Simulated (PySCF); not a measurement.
## CH7ClOSi2 (SMILES [SiH3]CO[SiH2]Cl): values from several kinds of calculation

**Molecular properties.** Highest occupied level: -9.39 eV (CAM-B3LYP/def2-TZVP, PySCF) [1]. Highest occupied level: -9.40 eV (CAM-B3LYP/def2-TZVP, PySCF) [2]. Highest occupied level: -6.61 eV (PBE/def2-TZVP, PySCF) [2]. Highest occupied level: -6.60 eV (PBE/def2-TZVP, PySCF) [1]. Orbital gap: 10.57 eV (CAM-B3LYP/def2-TZVP, PySCF) [2]. Orbital gap: 10.57 eV (CAM-B3LYP/def2-TZVP, PySCF) [1]. Orbital gap: 5.89 eV (PBE/def2-TZVP, PySCF) [1]. Orbital gap: 5.88 eV (PBE/def2-TZVP, PySCF) [2].

[1] gas phase, geometry PBE0-D3(BJ)/def2-SVP. [2] gas phase, geometry B3LYP-D3(BJ)/def2-SVP.

Read each number with its level of theory.
